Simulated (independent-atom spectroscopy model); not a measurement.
## BaReH₉: photoelectron survey

Material: BaReH₉, density 4.821 g/cm³ (from a DFT-relaxed cell). Simulated without chemical shifts from Dirac-Slater cross sections, dipole angular factors and TPP-2M paths; analyser transmission is flat. The TPP-2M gap parameter is set to 0, which shortens the paths if the solid is an insulator. Listed are full shells bound by more than 14 eV, with kinetic energy above 150 eV and area above 1 % of the strongest (a doublet is listed only if both partners pass the cuts on binding and kinetic energy, and then whole if its stronger partner passes 1 %); Auger lines and the 2s levels of N, O and F are left out, and shallow levels are bands in real solids.

Conditions: photon energy 1486.7 eV, 45° between source and analyser.

```
binding energy (eV)  assignment  relative intensity
               14.8    Ba 5p3/2                 2.5
               17.0    Ba 5p1/2                 1.3
               30.3       Ba 5s                 1.3
               34.6    Re 5p3/2                 5.5
               40.5    Re 4f7/2                42.1
               42.9    Re 4f5/2                33.1
               45.6    Re 5p1/2                 2.4
               83.0       Re 5s                 2.4
               89.9    Ba 4d5/2                22.2
               92.6    Ba 4d3/2                15.3
              178.6    Ba 4p3/2                15.7
              192.0    Ba 4p1/2                 7.6
              253.5       Ba 4s                 6.0
              260.5    Re 4d5/2                59.0
              273.9    Re 4d3/2                40.7
              446.8    Re 4p3/2                26.8
              518.7    Re 4p1/2                10.0
              625.4       Re 4s                 7.6
              780.5    Ba 3d5/2               100.0
              795.7    Ba 3d3/2                68.2
             1063.0    Ba 3p3/2                31.6
             1137.0    Ba 3p1/2                12.9
             1293.0       Ba 3s                 5.7
```

Question: How do the shares of the listed intensity compare with the atomic fractions?

Answer: Ba: 55.8 % of the intensity, 9.1 % of the atoms; Re: 44.2 % of the intensity, 9.1 % of the atoms. Subshell cross sections and mean free paths differ from peak to peak. No peak is listed for H (not excited, outside the range or under the cut).
